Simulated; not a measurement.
A: NbP (NbAs type, space group I4_1md), a = 3.3205 Å, b = 3.3205 Å, c = 11.2875 Å, α = 90.00°, β = 90.00°, γ = 90.00°
B: K₂NiO₂ (space group I4/mmm), a = b = 3.917 Å, c = 12.617 Å, α = β = γ = 90.00°
C: CoPdO₂ (delafossite type, space group R-3m), a = b = 2.815 Å, c = 17.632 Å, α = β = 90.00°, γ = 120.00°

Scan: energy against volume (even scaling of the relaxed cell, symmetry kept). One method and one kind of scan serve all of them; meshes and ranges differ. All were relaxed with their symmetry unable to fall. At this level the bands of NbP touch or barely overlap. CoPdO2 is run without spin polarisation and with no Hubbard U. CoPdO2 was placed on the delafossite prototype, the structure of the known metal PdCoO2, and relaxed. K2NiO2 is run spin-polarised and with no Hubbard U. NbP is run without spin polarisation. NbP was placed on the NbAs prototype, the structure of the known semimetal, and relaxed. Relaxed K2NiO2 ends ferromagnetic. Other magnetic orders were not checked, so this need not be the ground state. (This holds for the magnetic or f-shell members.)

Rank these by bulk modulus at fixed cell shape (fitted) (highest first), as PBEsol (plane waves to 420 eV, PAW, scalar-relativistic) gives it.

C (238 GPa), A (205 GPa), B (32.8 GPa)

(A scan under strain: stresses follow from slopes of the energy per volume, elastic moduli from its curvatures.)
